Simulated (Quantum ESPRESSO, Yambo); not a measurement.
A free-standing WS2 monolayer (symmetry P-6m2, slab cell 16.1 Å high): one geometry, one set of PBE (Quantum ESPRESSO, PseudoDojo norm-conserving, 74 Ry, no spin-orbit coupling) orbitals, self-energies from Yambo (6×6×1 Γ-centred k mesh, bands 2 to 95 and a 6 Ry block in the screening, 95 bands in G with the Bruneval-Gonze terminator, plasmon pole fitted at 27.2 eV, slab-truncated Coulomb interaction, stochastic integration of W near q = 0).

```
level                                                     gap K → K (eV)
--------------------------------------------------------  --------------
PBE (Quantum ESPRESSO)                                              1.92
exchange only (Hartree-Fock self-energy on PBE orbitals)               …
G0W0@PBE, plasmon pole                                              2.83
```

Problem. Some entries are withheld; supply them.

Solution. 
- exchange only (Hartree-Fock self-energy on PBE orbitals), gap K → K (eV): 6.75

Bare exchange has no screening and gives the widest gap.

Convergence of the G0W0 settings was not tested.

Geometry relaxed with PBE+D3(BJ); primitive cell a = 3.159 Å, b = 3.159 Å, c = 16.100 Å, α = 90.00°, β = 90.00°, γ = 120.00°.
